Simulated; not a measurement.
TaO2:
```xyz
3
Lattice="1.5027 0.8676 4.5219 -1.5027 0.8676 4.5219 0.0000 -1.7352 4.5219" Properties=species:S:1:pos:R:3 pbc="T T T"
Ta     0.0000     0.0000     0.0000
O      0.0000     0.0000     3.4287
O      0.0000     0.0000    10.1371
```

Relaxed with LDA. Special points in fractions of this cell's reciprocal vectors: Γ (0.000, 0.000, 0.000); T (0.500, 0.500, 0.500); H2 (0.809, 0.191, 0.500); H0 (0.500, -0.191, 0.191); L (0.500, 0.000, 0.000); S0 (0.346, -0.346, 0.000); S2 (0.654, 0.000, 0.346); F (0.500, 0.000, 0.500).

Task: List the band energies nearest the Fermi level at these points for DFT-LDA with PAW potentials.

Result: In eV from the Fermi level; about four levels below and three above (degenerate sets whole), none deeper than 8.9 eV; points with the same levels are listed once.

```csv
k,below,above
Γ,-7.71 -7.71 -4.18 -4.18 -3.80,0.05 0.05 2.03
T,-7.49 -5.76 -4.32 -4.32,0.12 0.12 1.42
H2,-6.94 -6.11 -5.33 -4.58,0.60 1.25 1.93
L,-6.11 -4.73 -4.66 -0.32,2.47 2.79 5.82
S0,-7.15 -5.94 -5.52 -4.64,0.66 1.58 1.59
F,-5.59 -4.96 -4.48 -1.12,2.52 2.80 6.03
```

Space group R-3m. The cell is a constructed one: a structure type filled with these elements; neither database checked (COD, Materials Project) lists it. Whether it is the stable phase at ambient conditions was not checked. The LDA relaxation kept the symmetry of its start; whether a distortion lowers the energy is not shown. The run is not spin-polarised. A crystal of weakly bound layers computed without a dispersion correction: the cell and the soft elastic constants depend strongly on that. With an odd number of electrons in the cell and no spin polarisation, the count alone makes it a metal. Scalar-relativistic: spin–orbit coupling is off unless named, which matters more the heavier the elements.

Potentials: the earlier of the program's two PAW sets. The files were generated under PBE; for other functionals the program regenerates the frozen cores, and for LDA and PBEsol the local potential too.
